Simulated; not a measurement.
Data:

PtRhN2:
```
CELL_PARAMETERS angstrom
      1.44549     0.83455     6.18583
     -1.44549     0.83455     6.18583
      0.00000    -1.66910     6.18583
ATOMIC_POSITIONS crystal
  Rh 0.50000 0.50000 0.50000
  Pt 0.00000 0.00000 0.00000
  N  0.89585 0.89585 0.89585
  N  0.10415 0.10415 0.10415
```

This is the PBEsol-relaxed structure.

All from DFT-PBEsol with PAW potentials, unless another level is named. Predict the electronic character.

metallic (no gap).

What about the density of states at the Fermi level?

0.81 states/eV per atom (mean over ±0.08 eV).

Next, the formation energy from the elements (no fitted shifts)?

0.45 eV/atom.

Space group R-3m. The start of the workflow was typed in or built on a structure type; neither database checked (COD, Materials Project) lists it. Its standing as an ambient phase is unchecked. The cell was relaxed with PBEsol under the symmetry of its start; whether a distortion lowers the energy is not shown. The workflow began spin-polarised and lost its moments. Its formation energy is positive at this level, so the cell may be metastable or incomplete. The references are the lowest solids computed at this level, not always the standard phases (solids in place of the gases). Spin–orbit coupling is left out wherever it is not named.

Potentials: the later of the program's two PAW sets.
